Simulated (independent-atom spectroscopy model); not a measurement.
**Angle-resolved photoemission from 0.43 nm Co on GaAs**

Calculated: angle-resolved photoelectron peak ratio of a uniform film on a substrate, with effective attenuation lengths from TPP-2M inelastic mean free paths (nominal band gaps) corrected for elastic scattering by the single-scattering albedo, Dirac-Hartree-Slater cross sections, magic-angle geometry in the dipole approximation. Angles are from the surface normal. Film Co (8.76 g/cm³) on GaAs (5.32 g/cm³), photon energy 1253.6 eV, peaks Co 2p3/2 (film) and As 3p3/2 (substrate).

Attenuation lengths: 0.657 nm for the film peak in the film, 1.33 nm for the substrate peak in the film and 1.98 nm in the substrate.

The ratio is R = R∞·[1 − exp(−d/(L_f cos θ))]/exp(−d/(L_s cos θ)), with L_f and L_s the first two lengths and R∞ = 6.580 the ratio of the bulk signals, which holds the third.

| emission angle (°) | film/substrate ratio |
| --- | --- |
| 0 | 4.37 |
| 10 | 4.44 |
| 20 | 4.66 |
| 30 | 5.07 |
| 40 | 5.76 |
| 45 | 6.28 |
| 50 | 6.95 |
| 55 | 7.87 |
